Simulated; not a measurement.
**Property card for FeCo**

FeCo:
```cif
data_CoFe
_chemical_formula_sum 'Fe1 Co1'
_space_group_name_H-M_alt 'P 1'
_space_group_IT_number 1
_cell_length_a 2.83856
_cell_length_b 2.83856
_cell_length_c 2.83856
_cell_angle_alpha 90.000
_cell_angle_beta 90.000
_cell_angle_gamma 90.000
loop_
_space_group_symop_operation_xyz
  'x, y, z'
loop_
_atom_site_label
_atom_site_type_symbol
_atom_site_fract_x
_atom_site_fract_y
_atom_site_fract_z
_atom_site_occupancy
Fe1 Fe 0.00000 0.00000 0.00000 1
Co1 Co 0.50000 0.50000 0.50000 1
```
The run is spin-polarised; directions of the spins, atom by atom: ↑ ↑.

Space group Pm-3m (No. 221), CsCl type; conventional cell a = b = c = 2.839 Å, α = β = γ = 90.00°.

Method: r²SCAN (plane waves, PAW). Structure relaxed to zero pressure with the same functional. Other levels are named where they apply.

### Cell and energy

- Volume per atom: 11.44 Å³
- Density: 8.33 g/cm³
- Formation energy from the elements (no fitted shifts): -21 kJ/mol of atoms

### Electronic structure

Electronic character: metallic (no gap)
Density of states at the Fermi level: 0.31 states/eV per atom (mean over ±0.08 eV)

### Magnetism

* **Magnetic order**: ferromagnetic
* **Net moment**: 2.41 μB per atom

### Mechanics

- Bulk modulus (Birch–Murnaghan fit): 198 GPa
- Pressure derivative B′: 4.3

### Charges

* **Bader charges**: Fe +0.27, Co -0.27 e

Symmetry was held in the r²SCAN relaxation. Spin order of the final state: ferromagnetic, chosen from 4 collinear starts compared on coarse meshes (ties went to the first, and starts can fall back to one state), not a proven ground state. Textbook magnetic order: ferromagnetic. Other orbital occupations within this spin state were not tried. For itinerant 3d metals, meta-GGAs of the SCAN family and hybrids are commonly reported to give too large moments. The references are the lowest solids computed at this level, not always the standard phases.

Potentials: the earlier of the program's two PAW sets. The files were generated under PBE; for other functionals the program regenerates the frozen cores, and for LDA and PBEsol the local potential too.
